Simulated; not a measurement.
Starting cell, HgF2 (fluorite):

```yaml
crystal:
  lattice:
    - [0.00000, 5.45310, 5.45310]
    - [2.72655, 2.72655, 5.45310]
    - [2.72655, 2.72655, 0.00000]
  atoms:
    - { symbol: Hg, position: [0.00000, 0.00000, 0.00000] }
    - { symbol: Hg, position: [0.50000, 0.00000, 0.00000] }
    - { symbol: F, position: [0.00000, 0.75000, 0.75000] }
    - { symbol: F, position: [0.50000, 0.75000, 0.75000] }
    - { symbol: F, position: [0.00000, 0.25000, 0.25000] }
    - { symbol: F, position: [0.50000, 0.25000, 0.25000] }
```

The atoms are displaced by Q × the pattern below (from a DFPT mode at X = (0.5, 0.5, 0.0), largest move 1; Q in Å), at fixed cell. It is one choice among 2 degenerate patterns. (q is in reciprocal vectors of the primitive cell; the cell shown is doubled to hold the pattern.)

| atom | x | y | z |
|---|---|---|---|
| Hg1 | -0.072 | 0.000 | 0.000 |
| Hg2 | 0.072 | 0.000 | 0.000 |
| F3 | 0.000 | 1.000 | 0.000 |
| F4 | 0.000 | -1.000 | 0.000 |
| F5 | 0.000 | 1.000 | 0.000 |
| F6 | 0.000 | -1.000 | 0.000 |

Method: LDA (plane waves to 420 eV, PAW, scalar-relativistic). k mesh 10×10×10 (Γ-centred), Fermi-Dirac smearing 0.05 eV. E stands for the smeared free energy. HgF2 was relaxed with its symmetry unable to fall. Spin-orbit coupling is left out, though Hg is heavy. ΔE is measured from the undisplaced structure.

| Q (Å) | ΔE (meV/cell) |
|---|---|
| -0.1000 | 160.5 |
| -0.0833 | 110.8 |
| -0.0667 | 70.6 |
| -0.0500 | 39.6 |
| -0.0333 | withheld |
| -0.0167 | 4.4 |
| 0.0000 | 0.0 |
| 0.0167 | 4.4 |
| 0.0333 | withheld |
| 0.0500 | 39.6 |
| 0.0667 | 70.6 |
| 0.0833 | 110.8 |
| 0.1000 | 160.5 |

Fit an even polynomial form (powers 2, 4) to the given rows and predict ΔE at Q = -0.0333.

Least squares on the 11 given rows: ΔE = (15750)·Q² + (29900)·Q⁴, in meV/cell with Q in Å; root-mean-square residual 0.04 meV/cell. At -0.0333 the fit gives 17.5 meV/cell; the calculation gives 17.5 meV/cell, the same to the digits shown. The quadratic term alone would give 17.5 meV/cell.

(A displaced cell: forces are minus the slopes of the energy, force constants its curvatures, and phonons follow from these.)
